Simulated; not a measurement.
EuTiS$_{2}$ in space group P-3m1 (No. 164; S on 2d, Ti on 1a, Eu on 1b) at seven volumes, DFT-PBE+D3(BJ) with PAW potentials, shape and atoms relaxed at each. One row is withheld.

| V (Å³/atom) | P (GPa) |
|---|---|
| 16.963 | 10.34 |
| 17.522 | 6.33 |
| 18.081 | ? |
| 18.641 | 0.00 |
| 19.200 | -2.45 |
| 19.759 | -4.51 |
| 20.318 | -6.28 |

Fit the shown pressures and predict the withheld one.

P = (3/2)B₀(x^(7/2) − x^(5/2))[1 + (3/4)(B′ − 4)(x − 1)] with x = (V₀/V)^(2/3). Least squares on the six rows gives V₀ = 18.643 Å³/atom, B₀ = 88.5 GPa, B′ = 4.51. At V = 18.081, x = 1.0206 and P = 2.90 GPa. The run itself gave 2.90 GPa.

The cell is a constructed one: a structure type filled with these elements; neither database checked (COD, Materials Project) lists it. Its standing as an ambient phase is unchecked. The cell was relaxed with PBE+D3(BJ) under the symmetry of its start; its stability against distortions is not shown here. Magnetic state: ferromagnetic, chosen from 4 collinear starts compared on coarse meshes (ties went to the first, and starts can fall back to one state), not a proven ground state. Caveat: open 4f shells can settle in a state that is not the lowest. No Hubbard U is applied. Spin–orbit coupling is left out wherever it is not named.

Potentials: the later of the program's two PAW sets.
